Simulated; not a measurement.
Starting cell, Mg₂Ge (anti-fluorite):

```yaml
crystal:
  lattice:
    - [0.00000, 3.21062, 3.21062]
    - [3.21062, 0.00000, 3.21062]
    - [3.21062, 3.21062, 0.00000]
  atoms:
    - { symbol: Ge, position: [0.00000, 0.00000, 0.00000] }
    - { symbol: Mg, position: [0.25000, 0.25000, 0.25000] }
    - { symbol: Mg, position: [0.75000, 0.75000, 0.75000] }
```

In this cell atom 3 (Mg, nearest neighbour Ge at 2.780 Å; its periodic images, 4.5 Å or more away, move with it) is moved by u·(1.000, 0.000, 0.000) + v·(0.000, 0.000, 1.000); the rest is frozen.

These are PBE (plane waves to 420 eV, PAW, scalar-relativistic) values and carry that method's errors. k mesh 7×7×7 (Γ-centred), Fermi-Dirac smearing 0.05 eV. The energy includes the smearing's −TS. Points where atoms come too close for the PAW data are left out (x in tables, blank in figures). As the smearing reaches across the gap at some points, energies and forces of such displacements shift with the k mesh and the smearing. Mg2Ge was relaxed with its symmetry unable to fall. The last digit holds for this mesh only.

Changes of ΔE (eV/cell) from the point u = 0.000 Å, v = 0.000 Å when one coordinate moves alone (two changes are said to add if the coupling is within 5 % of the smaller one, nearly so within 20 %):

```csv
point,change
"u = 0.000 Å, v = -0.920 Å",1.9093
"u = 0.000 Å, v = -0.613 Å",0.7774
"u = 0.000 Å, v = -0.307 Å",0.1855
"u = -0.920 Å, v = 0.000 Å",1.9093
"u = -0.613 Å, v = 0.000 Å",0.7774
"u = -0.307 Å, v = 0.000 Å",0.1855
"u = 0.307 Å, v = 0.000 Å",0.1855
"u = 0.613 Å, v = 0.000 Å",0.7774
"u = 0.920 Å, v = 0.000 Å",1.9093
"u = 0.000 Å, v = 0.307 Å",0.1855
"u = 0.000 Å, v = 0.613 Å",0.7774
"u = 0.000 Å, v = 0.920 Å",1.9093
```

Question: What is the change at u = -0.307 Å, v = 0.920 Å, where both move, and how far is it from the sum?

Answer: The sum of the single changes is 0.1855 + (1.9093) = 2.0948; the calculation gives 2.1973, so the coupling contributes 0.1025 (over 20 % of the smaller single change, not additive).

Question: Do the two effects add at u = 0.920 Å, v = -0.613 Å? Give the computed change.

Answer: The sum of the single changes is 1.9093 + (0.7774) = 2.6867; the calculation gives 3.0911, so the coupling contributes 0.4044 (over 20 % of the smaller single change, not additive).

Question: What is the change at u = -0.307 Å, v = -0.307 Å, where both move, and how far is it from the sum?

Answer: The sum of the single changes is 0.1855 + (0.1855) = 0.3710; the calculation gives 0.3854, so the coupling contributes 0.0144 (under 20 % of the smaller single change, nearly additive).

(For displaced atoms, the force is minus the slope of the energy, and its curvature is a force constant, which sets phonon frequencies.)
